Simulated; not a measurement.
Level of theory: DFT PBE, scalar-relativistic, plane waves, PAW. All cells share a 420 eV cutoff and Γ-centred k meshes spaced at most about 0.3 Å⁻¹ (about 0.25 or finer for metals, 2π included). No spin polarisation.

All energies are static (0 K, no zero-point motion).

**Question.** Which of these relaxed structures of SnGeN₂ is the lowest in energy?
A.

```cif
data_structure
_symmetry_space_group_name_H-M 'Cmmm'
_symmetry_Int_Tables_number 65
_cell_length_a 5.4891
_cell_length_b 6.4021
_cell_length_c 5.1411
_cell_angle_alpha 90.000
_cell_angle_beta 90.000
_cell_angle_gamma 90.000
_cell_volume 180.67
loop_
_atom_site_label
_atom_site_type_symbol
_atom_site_symmetry_multiplicity
_atom_site_Wyckoff_symbol
_atom_site_fract_x
_atom_site_fract_y
_atom_site_fract_z
_atom_site_occupancy
Sn1 Sn 2 b 0.50000 0.00000 0.00000 1
Ge1 Ge 2 d 0.00000 0.00000 0.50000 1
N1 N 4 h 0.60992 0.00000 0.50000 1
```

B.

```cif
data_structure
_symmetry_space_group_name_H-M 'P4mm'
_symmetry_Int_Tables_number 99
_cell_length_a 3.1531
_cell_length_b 3.1531
_cell_length_c 12.1681
_cell_angle_alpha 90.000
_cell_angle_beta 90.000
_cell_angle_gamma 90.000
_cell_volume 120.98
loop_
_atom_site_label
_atom_site_type_symbol
_atom_site_symmetry_multiplicity
_atom_site_Wyckoff_symbol
_atom_site_fract_x
_atom_site_fract_y
_atom_site_fract_z
_atom_site_occupancy
Sn1 Sn 1 b 0.50000 0.50000 0.49324 1
Ge1 Ge 1 a 0.00000 0.00000 0.31763 1
N1 N 1 b 0.50000 0.50000 0.88025 1
N2 N 1 b 0.50000 0.50000 0.97079 1
```

C.

```cif
data_structure
_symmetry_space_group_name_H-M 'Ima2'
_symmetry_Int_Tables_number 46
_cell_length_a 5.7097
_cell_length_b 7.8154
_cell_length_c 5.1577
_cell_angle_alpha 90.000
_cell_angle_beta 90.000
_cell_angle_gamma 90.000
_cell_volume 230.15
loop_
_atom_site_label
_atom_site_type_symbol
_atom_site_symmetry_multiplicity
_atom_site_Wyckoff_symbol
_atom_site_fract_x
_atom_site_fract_y
_atom_site_fract_z
_atom_site_occupancy
Sn1 Sn 4 b 0.75000 0.11808 0.69882 1
Ge1 Ge 4 b 0.25000 0.13198 0.25241 1
N1 N 4 b 0.25000 0.14569 0.89485 1
N2 N 4 a 0.50000 0.00000 0.40392 1
```

**Answer.** C. The next of these, B, lies 66 meV/atom higher. Forms: C Ima2; B P4mm; A Cmmm. B holds N–N pairs as short as in free N₂ molecules (shortest 1.10 Å); A holds N–N pairs (shortest 1.21 Å) (bonds between like non-metal atoms; other contacts aren't counted). Origin: A and B, invented; C, reached from a Materials Project cell. Even the lowest of the cells shown lies +0.15 eV/atom against the elements.

No dispersion correction is applied, so the spacing and binding between layers, chains or molecules are poorly described (P4mm, Cmmm), and this can change margins and order among such cells. Cells relaxed within their symmetry can be saddle points. Some types were kept out of the candidates beforehand, so the set may lack a known form.
